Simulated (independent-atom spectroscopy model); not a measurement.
# Ion backscattering of Y₃Co₈Sn₄

Material: Y₃Co₈Sn₄, density 7.84 g/cm³ (from a DFT-relaxed cell). Simulated ion backscattering from a thin film (Rutherford cross sections with L'Ecuyer screening, mean atomic weights, no energy loss or resonances); ideal resolution, and atoms about as light as the ion give no peak.

Conditions: 1 MeV ⁴He ions, scattering angle 150°.

| energy (keV) | assignment | relative intensity | kinematic factor | cross section (b/sr) |
| --- | --- | --- | --- | --- |
| 776 | Co | 58.6 | 0.7758 | 4.27 |
| 845 | Y | 45.8 | 0.8452 | 8.90 |
| 882 | Sn | 100.0 | 0.8817 | 14.6 |
